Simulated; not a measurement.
## ThMn, relaxed from a CuAu-type start to space group Pm-3m (read at 0.02 Å)

Computed with an electronic-structure code (plane waves, PAW, 420 eV cutoff): PBEsol, scalar-relativistic, collinear spin, 10×10×10 k-mesh, Gaussian smearing of 0.05 eV; PAW files: the program's generated set soft_2.

```
Th Mn
1.0
     3.50129    0.00000    0.00000
     0.00000    3.50129    0.00000
     0.00000    0.00000    3.50337
Th Mn
1 1
Direct
  0.00000 0.00000 0.00000
  0.50000 0.50000 0.50000
```

This is a trial structure made by placing the elements on a prototype's sites, so it needn't be the stable form.

Magnetic state: ferromagnetic, site spin moments Th -0.21; Mn 2.75 μB.

Which orbitals carry the states at the Fermi level, and how many states are there?

Within 0.1 eV of it: Mn 3d 56 %, Th 6d 25 %, Th 5f 13 % (shares among the projected shells; no valence p shell of Mn is among them; no valence p shell of Th is among them). The density of states at the Fermi level is about 4 states/eV per cell, averaged over 0.3 eV.

Density of states (tetrahedra, averaged over 0.4 eV; states/eV per cell of 2 atoms; energy in eV from the Fermi level):

| E (eV) | DOS |
| --- | --- |
| -6.05 | 0.0 |
| -5.65 | 0.1 |
| -5.25 | 0.1 |
| -4.85 | 0.1 |
| -4.45 | 0.3 |
| -4.05 | 0.7 |
| -3.65 | 1.3 |
| -3.25 | 2.3 |
| -2.85 | 2.7 |
| -2.45 | 3.3 |
| -2.05 | 3.9 |
| -1.65 | 4.5 |
| -1.25 | 2.5 |
| -0.85 | 1.9 |
| -0.45 | 1.8 |
| -0.05 | 3.7 |
| 0.35 | 3.5 |
| 0.75 | 2.7 |
| 1.15 | 3.0 |
| 1.55 | 3.9 |
| 1.95 | 5.6 |
| 2.35 | 6.6 |
| 2.75 | 6.7 |
| 3.15 | 8.1 |
| 3.55 | 5.5 |
| 3.95 | 2.8 |
| 4.35 | 2.7 |
| 4.75 | 1.5 |
| 5.15 | 1.3 |
| 5.55 | 1.9 |
| 5.95 | 2.0 |

The equation of state at this level isn't smooth, a sign that the magnetic state shifts with volume and isn't converged in the mesh. For elements this heavy, spin–orbit coupling would shift levels and gaps; it isn't included here. The run wasn't fully tested for a lower electronic state. Site moments are of spin, integrated over atomic spheres. No antiparallel order was tried.

Cost: 5 of the runs behind this (inputs of 2 atoms) took 11 to 15 s of wall time each (median 14 s), on 4 threads (processor not recorded). The program was a development build.
